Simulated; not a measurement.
Relaxed ZrN (rock salt):

```xyz
2
Lattice="0.0000 2.2931 2.2931 2.2931 0.0000 2.2931 2.2931 2.2931 0.0000" Properties=species:S:1:pos:R:3 pbc="T T T"
N      0.0000     0.0000     0.0000
Zr     2.2931     2.2931     2.2931
```

In this cell atom 1 (N, nearest neighbour Zr at 2.293 Å; its periodic images, 3.2 Å or more away, move with it) is moved by s towards the nearest neighbour, unit vector (0.000, 0.000, -1.000); all other atoms and the cell stay fixed.

Method: r2SCAN (plane waves to 500 eV, PAW, scalar-relativistic). k mesh 14×14×14 (Γ-centred), Fermi-Dirac smearing 0.05 eV. E stands for the smeared free energy. Left out: 4 of 11 points, with atoms too close for the PAW data. With partly filled bands, energies and forces of such displacements shift with the k mesh and the smearing. ZrN is run without spin polarisation. ZrN was relaxed with its symmetry unable to fall. The zero of ΔE is the undisplaced structure. The last digit holds for this mesh only.

```
s (Å)   ΔE (meV/cell)
------  -------------
-0.414          997.9
-0.276          415.1
-0.138          101.2
0.000             0.0
0.138           101.2
0.276           415.1
0.414           997.9
```

Q: What force constant k = d²E/ds² at s = 0 does the table give?

A: 11 eV/Å². It is the second difference of the nearest points, corrected with the next pair.

Q: With k = 10.36 eV/Å² from the forces, is the well harmonic out to s = 0.414 Å?

A: ½ks² = 888 meV/cell against the computed 998 meV/cell, so the well is stiffer than harmonic there.

(A displaced cell: forces are minus the slopes of the energy, force constants its curvatures, and phonons follow from these.)
